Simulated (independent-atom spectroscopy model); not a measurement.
**Microprobe k-ratios of Ba₆LiNb₂IrCl₂O₁₂**

Material: Ba₆LiNb₂IrCl₂O₁₂, density 5.044 g/cm³ (from a DFT-relaxed cell). k-ratios are calculated against notional pure-element standards by Monte Carlo with 8000 tracks; absorption is included, secondary fluorescence is not, and H to Be give no line. Absorption of lines under 1 keV comes from tables that are poor there, so their k-ratios are uncertain by tens of per cent; lines near an edge of the matrix are ill-defined too.

Input settings:

```yaml
task: "epma"
elements: ["Ba", "Li", "Nb", "Ir", "Cl", "O"]
counts: [6, 1, 2, 1, 2, 12]
density: 5.044   # g/cm^3
beam_energy: 15.0   # keV
take_off_angle: 40   # deg
```

Beam 15 keV at normal incidence, take-off angle 40°.

```tsv
line	mass share (%)	k-ratio	k / mass fraction	escaping fraction	mean depth (nm)
Ba Lα	56.0	0.498	0.89	0.91	290
Nb Lα	12.6	0.104	0.82	0.68	340
Ir Mα	13.1	0.0988	0.76	0.66	350
Cl Kα	4.8	0.0429	0.89	0.72	330
O Kα	13.0	0.0694	0.53	0.27	380
```

Run: 0.84 s of CPU time on 1 thread of Intel(R) Xeon(R) Processor @ 2.60GHz (shared host), peak memory 0.87 GiB. The time includes the standards where they had not yet been cached.
